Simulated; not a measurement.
**zincblende-structured PaBi**

Level of theory: DFT, PBEsol, scalar-relativistic, collinear spin; plane waves to 420 eV with PAW datasets, Γ-centred 8×8×8 mesh, 0.05 eV Gaussian smearing. The datasets are the program's generated set soft_2.

Space group F-43m (No. 216). a = 7.058 Å, b = 7.058 Å, c = 7.058 Å, α = 90.00°, β = 90.00°, γ = 90.00°
```csv
atom,site,symmetry,x,y,z
Pa,4a,-43m,0.0000,0.0000,0.0000
Bi,4d,-43m,0.2500,0.2500,0.7500
```

This is a trial structure: such lanthanide and actinide compounds mostly take the rock-salt structure.

Magnetic state: ferromagnetic, site spin moments Pa 1.40 μB.

The cell above was scaled in volume, its shape and atoms being fixed by the lattice's symmetry. Energies are counted from the cell above.

The cell is relaxed to zero pressure at this level.

```csv
V (Å³/atom),ΔE (meV/atom),P (GPa),largest moment (μB)
42.19,10.2,1.9,1.36
43.07,2.5,0.9,1.38
43.95,0.0,0.0,1.40
44.83,2.2,-0.8,1.41
45.71,8.6,-1.5,1.43
```

**Question.** What do the points give for the equilibrium volume, the bulk modulus and its pressure derivative (third-order Birch–Murnaghan)?

**Answer.** V0 = 43.96 Å³/atom, B0 = 42 GPa, B0′ = 4.6.

B0·V0 = 42.5 GPa × 43.96 Å³ = 11.66 eV/atom sets the scale: near the minimum ΔE ≈ ½ B0 V0 x², with x = V/V0 − 1, and a pressure of 0.4 GPa squeezes the volume by about 1 %. At the ends of the curve: x = −4.0 % predicts 9.5 meV/atom and the run gives 10.2; x = +4.0 % predicts 9.2 meV/atom and the run gives 8.6. The curve is steeper than the parabola on the compressed side and flatter on the expanded side: the bulk modulus rises with pressure.

Scalar-relativistic only: spin–orbit splittings of the heavy atoms' levels are missing. The run wasn't fully tested for a lower electronic state. Site moments are of spin, integrated over atomic spheres. No antiparallel order was tried. The run is a metal.

Time and hardware: 5 of the runs behind this (inputs of 2 atoms) took 6.5 to 20 s of wall time each (median 6.7 s), on 4 threads (processor not recorded). The program was a development build.
